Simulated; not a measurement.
**All-electron runs on TlCl**

The cell: TlCl in a typed cell, space group Pm-3m, 2 atoms, 28.59 Å³ an atom.

```
CELL_PARAMETERS angstrom
3.85276 0.00000 0.00000
0.00000 3.85276 0.00000
0.00000 0.00000 3.85276
ATOMIC_POSITIONS crystal
Tl 0.00000 0.00000 0.00000
Cl 0.50000 0.50000 0.50000
```

Calculated by all-electron full-potential LAPW: PBE, scalar-relativistic, point nuclei, basis target 0.25 meV an atom. Sampling: 6×6×6 Γ-centred k-points, Fermi–Dirac smearing of 0.01 eV. No spin polarisation. A denser mesh would move the values somewhat. Atoms are numbered as listed.

All forces vanish by symmetry or stay under 0.004 eV/Å.

Stress tensor (GPa, compression positive), pressure 0.89 GPa:
```
0.89 0.00 0.00
0.00 0.89 0.00
0.00 0.00 0.89
```

Q: Switch to Dirac core shells (Cl 2p; Tl 2p 3p 4p 3d 4d 4f) and a basis target of 0.025 meV, geometry and mesh held. What moves?

A: The pressure goes from 0.89 to 0.90 GPa (+0.008).

Q: Switch to spin–orbit coupling (the cores then go by Dirac's equation) and a basis target of 0.025 meV, geometry and mesh held. What moves?

A: The pressure goes from 0.89 to 0.72 GPa (-0.17).

Wall-clock times with 2 atoms in the input: PBE single point (2 runs), 9 to 48 s each; PBE single point with spin-orbit coupling, 2 min. They ran on one thread (processor not recorded). Each time covers all that its run computed. The hosts were shared, and the program was a development build.
